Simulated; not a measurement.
Be (bcc (W type), Im-3m) at seven volumes, plane-wave PAW PBEsol, scaled uniformly. One row is withheld.

| V (Å³/atom) | P (GPa) |
|---|---|
| 7.044 | 13.83 |
| 7.277 | 8.61 |
| 7.509 | ? |
| 7.741 | 0.02 |
| 7.973 | -3.50 |
| 8.205 | -6.60 |
| 8.438 | -9.33 |

Task: Fit the shown pressures and predict the withheld one.

Result: P = (3/2)B₀(x^(7/2) − x^(5/2))[1 + (3/4)(B′ − 4)(x − 1)] with x = (V₀/V)^(2/3). Least squares on the six rows gives V₀ = 7.742 Å³/atom, B₀ = 125 GPa, B′ = 3.32. At V = 7.509, x = 1.0206 and P = 4.02 GPa. The run itself gave 4.04 GPa.

The workflow started from a Materials Project entry (that database holds measured and hypothetical structures alike); the Crystallography Open Database copy checked does not list it. It is not the phase usual at ambient conditions (space group No. 194). Symmetry was held in the PBEsol relaxation; its stability against distortions is not shown here.

Potentials: the earlier of the program's two PAW sets. The files were generated under PBE; for other functionals the program regenerates the frozen cores, and for LDA and PBEsol the local potential too.
